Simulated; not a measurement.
TiPbO3 (tetragonal-perovskite type, space group P4mm)

```
CELL_PARAMETERS angstrom
      3.86044     0.00000     0.00000
      0.00000     3.86044     0.00000
      0.00000     0.00000     4.26010
ATOMIC_POSITIONS crystal
  Ti 0.50000 0.50000 0.46587
  Pb 0.00000 0.00000 0.00599
  O  0.50000 0.50000 0.87936
  O  0.50000 0.00000 0.37739
  O  0.00000 0.50000 0.37739
```

The slice is a (001) plane (indices of the conventional cell) through the point (0.500, 0.500, 0.879) (fractional), spanned by u = [100] and v = [010] in vectors of this cell: u (3.86 Å) and v (3.86 Å, at 90° to u). It covers one period; positions are fractions (u, v).

All values below come from PBEsol (plane waves to 420 eV, PAW, scalar-relativistic). k mesh 9×9×8. Inside the PAW spheres the values are not all-electron values, and peaks at nuclei hang on which shells count as valence. Spin-orbit coupling is left out, though Pb is heavy. TiPbO3 is run without spin polarisation. TiPbO3 was relaxed with its symmetry unable to fall.

Predict the map of the valence electron density on the slice.


```
|99998764332100000000012334678999|
|99987654322110000000112234567899|
|99887654322111000001112234567889|
|88776544322111111111112234456778|
|77665543322111222221112233455667|
|66554433222222222222222223344556|
|54444332222233333333322222334444|
|43333322223334444444333222233333|
|33222222233444555554443322222223|
|22222222334455566655544332222222|
|11111122344556666666554432211111|
|00111123345566777776655433211110|
|00011123445667778777665443211100|
|00001223455677888887765543221000|
|00001223456677888887766543221000|
|00001223456678888888766543221000|
|00001223456677888887766543221000|
|00001223455677888887765543221000|
|00011123445667778777665443211100|
|00111123345566777776655433211110|
|11111122344556666666554432211111|
|22222222334455566655544332222222|
|33222222233444555554443322222223|
|43333322223334444444333222233333|
|54444332222233333333322222334444|
|66554433222222222222222223344556|
|77665543322111222221112233455667|
|88776544322111111111112234456778|
|99887654322111000001112234567889|
|99987654322110000000112234567899|
|99998764332100000000012334678999|
|99998765432100000000012345678999|
```
Scale: ten equal steps from -1.38 (start of '0') to 0.88 (end of '9'), in the order '0123456789'. Values: log₁₀ of the valence density in e/Å³. The map has 32 points along u (one character each, u = 0 at the left) and 32 along v (v = 0 in the bottom row). The scale is logarithmic, as a density can span decades between atoms and voids.
